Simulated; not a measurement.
K2S:
Space group Fm-3m (No. 225); a = b = c = 7.4063 Å, α = β = γ = 90.00°

```tsv
atom	site	symmetry	x	y	z
K	8c	-43m	0.2500	0.2500	0.2500
S	4a	m-3m	0.0000	0.0000	0.0000
```
(The calculation used a cell of 3 atoms; values per cell refer to that cell.)

This is the r²SCAN-relaxed structure.

### Question
All from DFT-r²SCAN with PAW potentials, unless another level is named. Give the band gap.

### Answer
2.75 eV (indirect).

### Question
Give the smallest direct gap on the standard path.

### Answer
2.95 eV.

### Question
Next, the conduction-band minimum?

### Answer
at Γ.

The r²SCAN relaxation kept the symmetry of its start; of distortions, only those at the zone centre were tested.

Potentials: the later of the program's two PAW sets.
